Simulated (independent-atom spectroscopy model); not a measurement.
X-ray reflectivity of Pt / GaN

Calculated: specular X-ray reflectivity by Parratt recursion with Névot-Croce roughness and Henke factors; no beam divergence or background; θ is the grazing angle of incidence, not 2θ. Photon energy 17479.3 eV; layers from the top.

| layer | density (g/cm³) | thickness (nm) | roughness of its top (nm) |
| --- | --- | --- | --- |
| Pt | 19.44 | 3.38 | 0.76 |
| GaN | 6.15 | substrate | 0.53 |

(θ (°), log₁₀ R): (0.100, -0.05), (0.150, -0.10), (0.200, -0.38), (0.250, -0.63), (0.300, -0.90), (0.350, -1.20), (0.400, -1.53), (0.450, -1.92), (0.500, -2.37), (0.550, -2.92), (0.600, -3.70), (0.650, -5.43), (0.700, -4.47), (0.750, -4.10), (0.800, -4.04), (0.850, -4.11), (0.900, -4.27), (0.950, -4.50), (1.000, -4.77), (1.050, -5.09), (1.100, -5.44), (1.150, -5.78), (1.200, -6.06), (1.250, -6.25), (1.300, -6.40), (1.350, -6.55), (1.400, -6.72), (1.450, -6.93), (1.500, -7.15), (1.550, -7.40), (1.600, -7.65), (1.650, -7.91), (1.700, -8.18), (1.750, -8.44), (1.800, -8.69), (1.850, -8.95)

The reflectivity stays below one half from 0.2° on. Away from its ends the grid shows 1 minimum deeper than 0.02 in log₁₀ R, and log₁₀ R is -8.9 at 1.85°.
